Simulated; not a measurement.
In the unnamed program at the PBEsol level (PAW), Ba in the nearly bcc (W type) structure (Cmcm in the run, I4/mmm once two nearly equal axes are averaged) relaxes to a = 4.877 Å, c = 4.893 Å.

Electronic character: metallic (no gap).

The cell lies within 0.08 Å of space group Im-3m (bcc (W type)), so the lower symmetry may be a remainder of the relaxation. Only the Cmcm symmetry was held in the PBEsol relaxation. Axis ratios of metals converge slowly with the k-mesh, so a and c are less sure than the volume. Spin–orbit coupling is left out wherever it is not named.

Potentials: the later of the program's two PAW sets.
